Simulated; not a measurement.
ZrFe₂ (cubic Laves (MgCu2 type), Fd-3m) at seven volumes, PBE (plane waves, PAW), scaled uniformly. One row is withheld.

```csv
V (Å³/atom),P (GPa)
13.170,17.70
13.604,10.87
14.038,4.97
14.472,-0.01
14.906,?
15.341,-7.65
15.775,-10.61
```

Question: Fit the shown pressures and predict the withheld one.

Answer: P = (3/2)B₀(x^(7/2) − x^(5/2))[1 + (3/4)(B′ − 4)(x − 1)] with x = (V₀/V)^(2/3). Least squares on the six rows gives V₀ = 14.476 Å³/atom, B₀ = 151 GPa, B′ = 4.62. At V = 14.906, x = 0.9807 and P = -4.13 GPa. The run itself gave -4.20 GPa.

The first step of the workflow began from a Materials Project structure, measured or hypothetical; the Crystallography Open Database files this formula in space group No. 227, but the cells were not matched. Whether it is the stable phase at ambient conditions was not checked. Symmetry was held in the PBE relaxation, as lowered by the spin order; its stability against distortions is not shown here. The final state is ferrimagnetic, chosen from 5 collinear starts compared on coarse meshes (ties went to the first, and starts can fall back to one state), not a proven ground state.

Potentials: the later of the program's two PAW sets.
